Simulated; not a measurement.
A thin piezoelectric film on a fast substrate raises the frequency that a given finger pitch reaches and keeps the wave at the surface.

4H-SiC serves as the reference. Isotropic (polycrystal) averages. Wavelength 1.2 μm (twice a pitch of 0.6 μm); target 3.5 GHz. All rows have a gap at this level.

Computed with a plane-wave PAW program. v_l, v_t: r²SCAN, elastic tensor, Hill average; density: r²SCAN, relaxed cell.

Runs started from generated or typed cells of the structure named: cubic BN; 4H-SiC. Over 15 meV/atom above the lowest phase of their formula at hand: cubic BN (60 meV/atom above layered rhombohedral BN, r²SCAN without a dispersion term, which doesn't settle the order of a dense and a layered phase). Spin–orbit coupling is left out unless named.

| crystal | v_l (km/s) | v_t (km/s) | density (g/cm³) |
|---|---|---|---|
| ZnSnN2 (Pna2₁) | 6.12 | 3.28 | 6.54 |
| cubic BN | 16.29 | 10.73 | 3.50 |
| HfSiO4 (I4₁/amd) | 7.49 | 4.06 | 6.95 |
| 4H-SiC, reference | 12.43 | 7.92 | 3.22 |

The figures follow from the printed values by these rules: ν = (v_l² − 2v_t²)/(2(v_l² − v_t²)); v_R ≈ v_t (0.87 + 1.12ν)/(1 + ν); f = v_R/wavelength; pitch = v_R/2f.

Task: From the table, find Poisson ratio, Rayleigh speed, frequency and pitch for the target for ZnSnN2.

Result: 
ν = (6.12² − 2 × 3.28²)/(2 × (6.12² − 3.28²)) = 0.299; v_R = 3.28 × (0.87 + 1.12 × 0.299)/(1 + 0.299) = 3.042 km/s; f = 3.042/1.2 = 2.54 GHz; pitch for the target: 500 × 3.042/3.5 = 435 nm.

Task: Rank all rows by Rayleigh speed, highest first.

Result: The same steps for every row:

| crystal | Poisson ratio | Rayleigh speed (km/s) | frequency (GHz) | pitch for the target (nm) |
|---|---|---|---|---|
| ZnSnN2 (Pna2₁) | 0.299 | 3.042 | 2.54 | 435 |
| cubic BN | 0.117 | 9.616 | 8.01 | 1370 |
| HfSiO4 (I4₁/amd) | 0.292 | 3.762 | 3.14 | 537 |
| 4H-SiC, reference | 0.158 | 7.161 | 5.97 | 1020 |

By Rayleigh speed (highest first): cubic BN (9.616 ± 0.36), 4H-SiC (7.161 ± 0.27), HfSiO4 (3.762 ± 0.15), ZnSnN2 (3.042 ± 0.12). The ± follows from allowances picked for this note (v_l 3 %, v_t 3 %, 3 % for the model), carried to first order and added in quadrature; ≈ joins neighbours closer than their two ± added in quadrature. 1 of the 3 others clearly beat the reference on this figure.

Single-crystal speeds depend on cut and direction, and the film changes the speed. Where several phases of a formula are at hand, those over 0.1 eV/atom above the lowest were not drawn (by r²SCAN where it compared them, else by the largest value; a layered or molecular lowest phase counts only with a dispersion term); other phases could lie lower still. The rows are a sample of crystals with v_t over 3 km/s, picked without regard to agreement with measurement. Limits of the draw: gap over 0.3 eV, v_l over 1.45 v_t, v_t over 3 km/s; for moduli and speeds, an anisotropy index under 2.5, no layered crystals; no unfamiliar magnets, and cubic perovskites only if shown or known to be stable. As a rule kept out of such tables: 4f compounds, open-shell compounds run without a Hubbard term, cells found unstable in the tests at hand, cells close to a higher symmetry, and runs set to a pressure or over 12 % in volume from the crystal's fullest run.
